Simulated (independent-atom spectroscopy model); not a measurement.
Angle-resolved photoemission from 2 nm SiC on SrTiO₃

Simulated: angle-resolved photoelectron peak ratio of a uniform film on a substrate, with effective attenuation lengths from TPP-2M inelastic mean free paths (nominal band gaps) corrected for elastic scattering by the single-scattering albedo, Dirac-Hartree-Slater cross sections, magic-angle geometry in the dipole approximation. Angles are from the surface normal. Film SiC (3.1 g/cm³) on SrTiO₃ (5.12 g/cm³), photon energy 1486.7 eV, peaks C 1s (film) and O 1s (substrate).

Attenuation lengths: 2.34 nm for the film peak in the film, 1.92 nm for the substrate peak in the film and 1.58 nm in the substrate.

The ratio is R = R∞·[1 − exp(−d/(L_f cos θ))]/exp(−d/(L_s cos θ)), with L_f and L_s the first two lengths and R∞ = 0.4650 the ratio of the bulk signals, which holds the third.

```
emission angle (°)  film/substrate ratio
                 0                 0.755
                10                 0.774
                20                 0.839
                30                 0.967
                40                  1.21
                45                  1.42
                50                  1.72
                55                  2.20
```
